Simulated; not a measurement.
SnO2 (rutile, P4_2/mnm) at seven volumes, DFT-PBE with PAW potentials, shape and atoms relaxed at each. One row is withheld.

| V (Å³/atom) | P (GPa) |
|---|---|
| 11.445 | ? |
| 11.822 | 12.24 |
| 12.200 | 5.54 |
| 12.577 | 0.00 |
| 12.954 | -4.55 |
| 13.332 | -8.19 |
| 13.709 | -11.03 |

Problem. Fit the shown pressures and predict the withheld one.

Solution. Third-order Birch–Murnaghan: P = (3/2)B₀(x^(7/2) − x^(5/2))[1 + (3/4)(B′ − 4)(x − 1)] with x = (V₀/V)^(2/3). Least squares on the six rows gives V₀ = 12.575 Å³/atom, B₀ = 165.7 GPa, B′ = 5.91. At V = 11.445, x = 1.0648 and P = 20.59 GPa. The run itself gave 20.28 GPa.

The cell was relaxed with PBE under the symmetry of its start. Scalar-relativistic: spin–orbit coupling is off unless named, which matters more the heavier the elements.

Potentials: the earlier of the program's two PAW sets.
